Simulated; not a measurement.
Ag:
```cif
data_Ag2
_chemical_formula_sum 'Ag2'
_space_group_name_H-M_alt 'P 1'
_space_group_IT_number 1
_cell_length_a 3.92039
_cell_length_b 3.92039
_cell_length_c 3.92039
_cell_angle_alpha 96.933
_cell_angle_beta 96.933
_cell_angle_gamma 139.338
loop_
_space_group_symop_operation_xyz
  'x, y, z'
loop_
_atom_site_label
_atom_site_type_symbol
_atom_site_fract_x
_atom_site_fract_y
_atom_site_fract_z
_atom_site_occupancy
Ag1 Ag 0.00000 0.00000 0.00000 1
Ag2 Ag 0.75000 0.25000 0.50000 1
```

This is the PBEsol-relaxed structure.

Task: All from DFT-PBEsol with PAW potentials, unless another level is named. Predict the density of states at the Fermi level.

Result: 0.26 states/eV per atom (mean over ±0.08 eV).

Task: Predict the gap with spin–orbit coupling.

Result: none (metallic).

Space group I4_1/amd (β-Sn type). The start of the workflow was typed in or built on a structure type; neither database checked (COD, Materials Project) lists it. It is not the phase usual at ambient conditions (space group No. 225). Symmetry was held in the PBEsol relaxation; of distortions, only those at the zone centre were tested. The run is not spin-polarised. Scalar-relativistic: spin–orbit coupling is off unless named, which matters more the heavier the elements.

Potentials: the earlier of the program's two PAW sets. The files were generated under PBE; for other functionals the program regenerates the frozen cores, and for LDA and PBEsol the local potential too.
